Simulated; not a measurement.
Q: Monolayer Ag₂Rh (P6/mmm in the vacuum cell, 3 atoms; Ag with 6 neighbours, Rh with 6 neighbours) is relaxed with DFT-r²SCAN+D4 with PAW potentials. What in-plane lattice and thickness result?

A: a = 4.673 Å; 0.00 Å between the outermost nuclei.

Electronic character: metallic. Work function: 4.86 eV. Magnetic order: ferromagnetic. Net moment: 0.45 μB per atom.

The layer was typed in or built on a layer type; whether it exists free-standing was not checked. It is flat by the symmetry kept. The cell was relaxed with r²SCAN+D4 under the symmetry of its start; whether a distortion lowers the energy is not shown. The final state is ferromagnetic, the only order run, not a proven ground state. Other orbital occupations within this spin state were not tried. The pairwise dispersion correction was not fitted to metals.

Potentials: the later of the program's two PAW sets.
